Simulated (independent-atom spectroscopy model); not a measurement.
# Neutron scattering length density of TePd

Material: TePd, density 9.177 g/cm³ (from a cell in the Crystallography Open Database). Computed from tabulated neutron scattering lengths and cross sections; absorption goes as the wavelength, and magnetic scattering is left out.

Input settings:

```yaml
task: "neutron"
elements: ["Te", "Pd"]
counts: [1, 1]
density: 9.177   # g/cm^3
wavelength: 4.0   # A
hydrogen: "none present"
```

Wavelength 4 Å.

| Quantity | Value |
| --- | --- |
| Scattering length density | 2.74 × 10⁻⁶ Å⁻² |
| Critical q | 0.0117 Å⁻¹ |
| Absorption coefficient | 0.609 cm⁻¹ |
| Incoherent coefficient | 0.00432 cm⁻¹ |
| N × coherent cross section (no crystal structure) | 0.204 cm⁻¹ |
| 1/e length, absorption and incoherent | 16.3 mm |
| X-ray scattering length density at Cu Kα (rₑNΣf₁, Henke) | 65.3 × 10⁻⁶ Å⁻² |
